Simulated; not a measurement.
YNbN₃:
```
YNbN3
1.0
    2.81525     1.62538     4.77087
   -2.81525     1.62538     4.77087
    0.00000    -3.25077     4.77087
Y Nb N
2 2 6
Direct
  0.51854   0.51854   0.51854
  0.01854   0.01854   0.01854
  0.78909   0.78909   0.78909
  0.28909   0.28909   0.28909
  0.96073   0.14476   0.56857
  0.56857   0.96073   0.14476
  0.14476   0.56857   0.96073
  0.06857   0.64476   0.46073
  0.64476   0.46073   0.06857
  0.46073   0.06857   0.64476
```
Starting moments (μB, in the order of the atoms Y Y Nb Nb N N N N N N): 0.0 0.0 -0.1 -0.1 0.4 0.4 0.4 0.4 0.4 0.4.

Relaxed with PBE. Special points in fractions of this cell's reciprocal vectors: Γ (0.000, 0.000, 0.000); T (0.500, 0.500, 0.500); H2 (0.756, 0.244, 0.500); H0 (0.500, -0.244, 0.244); L (0.500, 0.000, 0.000); S0 (0.372, -0.372, 0.000); S2 (0.628, 0.000, 0.372); F (0.500, 0.000, 0.500).

Q: List the band energies nearest the Fermi level at these points for DFT-PBE with PAW potentials.

A: In eV from the Fermi level; about four levels below and three above (degenerate sets whole), none deeper than 8.9 eV; points with the same levels are listed once.

| k | below | above |
|---|---|---|
| Γ ↑ | -0.71 -0.34 -0.34 -0.22 | 2.34 2.34 2.65 |
| T ↑ | -0.82 -0.82 -0.82 -0.82 -0.57 -0.57 | 3.50 3.50 3.50 3.50 |
| H2 ↑ | -0.52 -0.52 -0.35 -0.35 | 2.66 2.66 3.59 3.59 |
| L ↑ | -0.67 -0.67 -0.16 -0.16 | 2.45 2.45 3.54 3.54 |
| S0 ↑ | -0.83 -0.61 -0.29 -0.04 | 2.22 2.74 3.34 |
| F ↑ | -0.75 -0.52 -0.17 -0.07 | 2.47 3.00 3.25 |
| Γ ↓ | -0.77 -0.47 -0.47 -0.32 | 0.10 0.10 0.21 |
| T ↓ | -0.39 -0.39 -0.39 -0.39 -0.05 -0.05 | 3.57 3.57 3.59 3.59 3.59 3.59 |
| H2 ↓ | -0.74 -0.74 -0.11 -0.11 | 0.11 0.11 2.73 2.73 |
| L ↓ | -0.52 -0.52 -0.24 -0.24 | 0.34 0.34 2.50 2.50 |
| S0 ↓ | -0.79 -0.67 -0.38 -0.25 | 0.11 0.50 2.25 |
| F ↓ | -0.92 -0.79 -0.47 -0.15 | 0.25 0.47 2.56 |

Space group R3c. The start of the workflow was typed in or built on a structure type; neither database checked (COD, Materials Project) lists it. Whether it is the stable phase at ambient conditions was not checked. Symmetry was held in the PBE relaxation; whether a distortion lowers the energy is not shown. Spin order of the final state: ferromagnetic, the only order run, not a proven ground state. No Hubbard U is applied. Scalar-relativistic: spin–orbit coupling is off unless named, which matters more the heavier the elements.

Potentials: the earlier of the program's two PAW sets.
